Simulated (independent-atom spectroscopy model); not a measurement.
## Neutron scattering length density of HoGaO₃

Material: HoGaO₃, density 8.322 g/cm³ (from a DFT-relaxed cell). Calculated from tabulated bound coherent scattering lengths (real part) and cross sections, with absorption scaled as 1/v; nuclear scattering only. The tabulated length and coherent cross section of Ho come from different measurements.

Wavelength 2.5 Å.

```
Scattering length density                                : 5.88 × 10⁻⁶ Å⁻²
Critical q                                               : 0.0172 Å⁻¹
Absorption coefficient                                   : 1.66 cm⁻¹
Incoherent coefficient                                   : 0.00922 cm⁻¹
N × coherent cross section (no crystal structure)        : 0.486 cm⁻¹
1/e length, absorption and incoherent                    : 5.98 mm
X-ray scattering length density at Cu Kα (rₑNΣf₁, Henke) : 52.5 × 10⁻⁶ Å⁻²
```
